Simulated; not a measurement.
# PtS-type AcSb

Computed with an electronic-structure code (plane waves, PAW, 600 eV cutoff): PBE, scalar-relativistic, no spin polarisation, Γ-centred 6×6×6 mesh, 0.05 eV Gaussian smearing. The datasets are the program's generated set soft_2.

```
CELL_PARAMETERS angstrom
5.75502 0.00000 0.00000
0.00000 5.75502 0.00000
0.00000 0.00000 6.45380
ATOMIC_POSITIONS crystal
Ac 0.00000 0.50000 0.00000
Ac 0.50000 0.00000 0.50000
Sb 0.00000 0.00000 0.25000
Sb 0.00000 0.00000 0.75000
```

The cell came from substitution into a structure type; whether the compound takes it is for experiment to say.

The cell above was scaled in volume, and shape and atoms were relaxed at each volume within its symmetry. Energies are counted from the cell above.

The cell is relaxed to zero pressure at this level.

```json
{"V (Å³/atom)": "50.499", "ΔE (meV/atom)": "17.23", "P from the stress (GPa)": "1.97"}
{"V (Å³/atom)": "51.300", "ΔE (meV/atom)": "8.87", "P from the stress (GPa)": "1.38"}
{"V (Å³/atom)": "52.369", "ΔE (meV/atom)": "2.14", "P from the stress (GPa)": "0.65"}
{"V (Å³/atom)": "53.438", "ΔE (meV/atom)": "0.00", "P from the stress (GPa)": "0.00"}
{"V (Å³/atom)": "54.507", "ΔE (meV/atom)": "2.00", "P from the stress (GPa)": "-0.59"}
{"V (Å³/atom)": "55.575", "ΔE (meV/atom)": "7.72", "P from the stress (GPa)": "-1.12"}
{"V (Å³/atom)": "57.179", "ΔE (meV/atom)": "22.48", "P from the stress (GPa)": "-1.81"}
{"V (Å³/atom)": "58.782", "ΔE (meV/atom)": "43.68", "P from the stress (GPa)": "-2.41"}
```

**Question.** Do the energies and the pressures agree? Compare −ΔE/ΔV between neighbouring points (1 meV/Å³ = 0.1602 GPa) with the mean of their pressures.

**Answer.** 
```csv
interval (Å³/atom),−ΔE/ΔV (GPa),mean P (GPa)
50.50 to 51.30,1.7,1.7
51.30 to 52.37,1.0,1.0
52.37 to 53.44,0.3,0.3
53.44 to 54.51,-0.3,-0.3
54.51 to 55.58,-0.9,-0.9
55.58 to 57.18,-1.5,-1.5
57.18 to 58.78,-2.1,-2.1
```
They differ by 0.01 GPa at most.

**Question.** What do the two routes give for V0, B0 and B0′?

**Answer.** A third-order Birch–Murnaghan fit of the energies: V0 = 53.44 Å³/atom, B0 = 31 GPa, B0′ = 4.3. A polynomial of P in ln V, with B = −dP/d ln V at P = 0: V0 = 53.44 Å³/atom, B0 = 31 GPa, B0′ = 4.2.

B0·V0 = 31.0 GPa × 53.44 Å³ = 10.33 eV/atom sets the scale: near the minimum ΔE ≈ ½ B0 V0 x², with x = V/V0 − 1, and a pressure of 0.3 GPa squeezes the volume by about 1 %. At the ends of the curve: x = −5.5 % predicts 15.6 meV/atom and the run gives 17.2; x = +10.0 % predicts 51.6 meV/atom and the run gives 43.7. Compression costs more and expansion less than the parabola says, since the crystal stiffens as it shrinks; B0′ measures that.

These numbers lack spin–orbit coupling. The run is a metal.

Wall time of the runs with 4 atoms in the input, where recorded: PBE fixed-volume relaxation (7 runs), 33 to 36 s each; PBE single point, 86 s. They ran on 2 threads of Intel Xeon Platinum 8488C (Sapphire Rapids). Launch command: `dft run input.yaml --threads 2 --pin off --max-ram 3072MiB --backend cpu --events-out ev --progress --plain --runs-dir out`. This isn't a like-for-like benchmark. The hosts were shared, and the program was a development build.
